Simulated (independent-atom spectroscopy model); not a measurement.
Computed as the mass-weighted sum of elemental attenuation coefficients from the Elam tables. Densities come from database cells, mostly DFT-relaxed, and some compounds are hypothetical. Photon energy 17.48 keV.

Task: Order these materials by μ/ρ (cm²/g), smallest first.
A. Cr₃Co₂ (8.129 g/cm³)
B. MnAl₆ (3.451 g/cm³)
C. Eu₂PI (5.815 g/cm³)
D. Te₂H₂O₃F₄ (4.204 g/cm³)
E. Y₃Co₂ (5.589 g/cm³)

Result: B (12.13), D (22.97), A (34.46), C (50.41), E (79.37).
